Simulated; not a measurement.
SiGe:
```xyz
2
Lattice="3.1973 0.0000 0.0000 0.0000 3.1973 0.0000 0.0000 0.0000 3.1973" Properties=species:S:1:pos:R:3 pbc="T T T"
Ge     0.0000     0.0000     0.0000
Si     1.5986     1.5986     1.5986
```

Relaxed with PBEsol. Special points in fractions of this cell's reciprocal vectors: Γ (0.000, 0.000, 0.000); X (0.000, 0.500, 0.000); M (0.500, 0.500, 0.000); R (0.500, 0.500, 0.500).

Task: List the band energies nearest the Fermi level at these points for PBEsol with spin–orbit coupling (plane waves, PAW).

Result: In eV from the Fermi level; about four levels below and three above (degenerate sets whole), none deeper than 8.9 eV; … stands for higher levels left out; points with the same levels are listed once.

```
k                    below                above
-  -----------------------  -------------------
Γ  -0.30 -0.30 -0.30 -0.30  3.54 3.54 3.54 3.54
X                        –  2.92 2.92 3.11 3.11
M  -5.87 -5.87 -5.82 -5.82  4.85 4.85 5.40 5.40
R  -2.02 -2.02 -2.02 -2.02                    …
```

Space group Pm-3m (CsCl type). The cell is a constructed one: a structure type filled with these elements; neither database checked (COD, Materials Project) lists it. Its standing as an ambient phase is unchecked. The PBEsol relaxation kept the symmetry of its start. At this level the phase is mechanically unstable.

Potentials: the earlier of the program's two PAW sets. The files were generated under PBE; for other functionals the program regenerates the frozen cores, and for LDA and PBEsol the local potential too.
